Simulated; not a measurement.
The elements of this relaxed trial crystal are hidden behind letters.

```
lattice vectors (Å)
   3.2114   -3.1653    0.0000
   3.2114    3.1653    0.0000
  -1.9756    0.0000    3.5237
fractional positions
X 0.7724 0.7724 0.3755
Z 0.4455 0.4455 0.4591
Q 0.0964 0.4878 0.4210
Q 0.4878 0.0964 0.4210
Q 0.6950 0.6950 0.8481
```

All numbers below come from DFT PBE, scalar-relativistic, plane waves, PAW. Cutoff 420 eV, Γ-centred 8×8×10 mesh (5-atom cell), Gaussian smearing of 0.02 eV, collinear spin.

- Space group: Cm (No. 8)
- Conventional cell: a = 6.423 Å, b = 6.331 Å, c = 4.040 Å, β = 119.3°
- Volume per atom: 14.33 Å³
- Density: 3.04 g/cm³
- Formation energy: −1.652 eV/atom
- Gap on the 8×8×10 mesh of the 5-atom cell: 0.52 eV
- Net moment per atom: 0.60 μB

Energies are uncorrected and count from the elements' standard states at the same level.

**Question.** X is a d-block element of period 4, Z is a p-block element of period 3 and Q is a p-block element of period 2. Which elements are they?

**Answer.** X = Cr, Z = P, Q = O, so the formula is CrPO3. Density times volume gives a mean mass of 3.04 × 14.33/1.6605 = 26.2 u per atom, and this set has 26.2 u. Cr has 3 O at 1.93–1.94 Å, 1 O at 2.20 Å and 1 P at 2.28 Å; P is surrounded by 3 O at 1.54–1.60 Å and 1 Cr at 2.28 Å; O on a site of symmetry 1 has 1 P at 1.54 Å and 1 Cr at 1.93 Å; 1 more site not described. Other sets within the hints have nearly the same mass, so mass alone doesn't settle it; this one was computed.

Kohn–Sham gaps at this level usually fall short of measured ones. No Hubbard U is applied to the 3d shell of Cr. Another magnetic order may lie lower. Symmetry constrained the relaxation, so the result can be a saddle point.

Time and hardware: 4 of the runs behind this (inputs of 5 atoms; 1 unconverged or failed) lasted 37 s to 13 min of wall time each, on one thread of Arm Neoverse V1. Launch command: `dft run input.yaml --threads 1 --pin off --max-ram 2560MiB --backend cpu --events-out ev --progress --plain --runs-dir out`. The hosts were shared with other jobs. The program was a development build.
